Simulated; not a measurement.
The elements of this relaxed trial crystal are hidden behind letters.

```
lattice vectors (Å)
   3.5442    0.0000    0.0000
  -1.7721    3.0694    0.0000
   0.0000    0.0000    6.3791
fractional positions
X 0.0000 0.0000 0.0000
X 0.3333 0.6667 0.5000
Z 0.6667 0.3333 0.1943
Z 0.6667 0.3333 0.8057
Z 0.0000 0.0000 0.5000
```

Level of theory: DFT PBE, scalar-relativistic, plane waves, PAW, and for the lanthanide a 4f-in-core norm-conserving potential. The final run on the 5-atom cell used 690 eV, a Γ-centred 12×12×4 mesh, 0.02 eV smearing and no spin polarisation.

| Item | Value |
| --- | --- |
| Space group | P-6m2 (No. 187) |
| Conventional cell | a = 3.544 Å, c = 6.379 Å |
| Volume per atom | 13.88 Å³ |
| Density | 9.04 g/cm³ |
| Energy over the elements | −3.109 eV/atom |
| Gap on the 12×12×4 mesh of the 5-atom cell | 1.53 eV |

Energies are uncorrected and count from the elements' standard states at the same level.

Task: X is a lanthanide and Z is a p-block element of period 2. Which elements are they?

Result: X = Ho, Z = O, so the formula is Ho2O3. Density times volume gives a mean mass of 9.04 × 13.88/1.6605 = 75.6 u per atom, and this set has 75.6 u. Among the elements that the hints allow, noble gases aside, only these give it. Around Ho on its first site lie 6 O at 2.39 Å; Ho on its second site is surrounded by 3 O at 2.05 Å and 6 O at 2.83 Å; around O on a site of symmetry 3m lie 3 Ho at 2.39 Å, 1 O at 2.48 Å, 3 Ho at 2.83 Å and 3 O at 2.83 Å; 1 more site not described.

Kohn–Sham gaps at this level usually fall short of measured ones. A structure relaxed within its symmetry needn't be a true minimum. Another cell of Ho2O3 relaxed alike, in P-3m1, lies 0.43 eV/atom lower, so this cell isn't the stable form at this level.

The lanthanide is trivalent by construction, without f bands, f moments or other valences. The reference runs of the other elements, and any phases without the lanthanide, used 420 eV, which shifts energies against them by under 10 meV/atom. The lanthanide's reference is the lowest of its hcp, dhcp and fcc cells.

Wall-clock times with 5 atoms in the input, where recorded: PBE single point, 18 s; PBE cell relaxation (3 runs), 59 s to 3.3 min each. They ran on one thread of AMD EPYC (Zen 3). Launch command: `dft run input.yaml --threads 1 --pin off --max-ram 2560MiB --backend cpu --events-out ev --progress --plain --runs-dir out`. The times give a sense of scale, and aren't a controlled comparison. The hosts were shared with other jobs. The program was a development build.
